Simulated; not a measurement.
A starting guess for Te₃As₂:

```
CELL_PARAMETERS angstrom
      4.40659     0.00000     0.00000
     -2.20329     3.81622     0.00000
      0.00000     0.00000     6.86613
ATOMIC_POSITIONS crystal
  As 0.33333 0.66667 0.24670
  As 0.66667 0.33333 0.75330
  Te 0.00000 0.00000 0.00000
  Te 0.33333 0.66667 0.64700
  Te 0.66667 0.33333 0.35300
```

Problem. What pressure and largest force component does the unnamed program at the PBE level (PAW) find here?

Solution. 20.4 GPa and 1.46 eV/Å.

Problem. Cell and atoms are relaxed under the start's symmetry. What changes?

Solution. The volume grows by 30.5 % and the energy changes by -695 meV/atom; space group P-3m1. Structure at the end of this first relaxation, on a coarse k-mesh:
```
CELL_PARAMETERS angstrom
      4.07145     0.00000     0.00000
     -2.03572     3.52598     0.00000
      0.00000     0.00000    10.49935
ATOMIC_POSITIONS crystal
  As 0.33333 0.66667 0.17729
  As 0.66667 0.33333 0.82271
  Te 0.00000 0.00000 0.00000
  Te 0.33333 0.66667 0.66951
  Te 0.66667 0.33333 0.33049
```

A made-up cell: these elements were put on the sites of a structure type; neither database checked (COD, Materials Project) lists it. COD files the formula under space group No. 12, so this cell is another polymorph or a model. Its standing as an ambient phase is unchecked. The cell was relaxed with PBE under the symmetry of its start; whether a distortion lowers the energy is not shown. Spin–orbit coupling is left out wherever it is not named.

Potentials: the later of the program's two PAW sets.
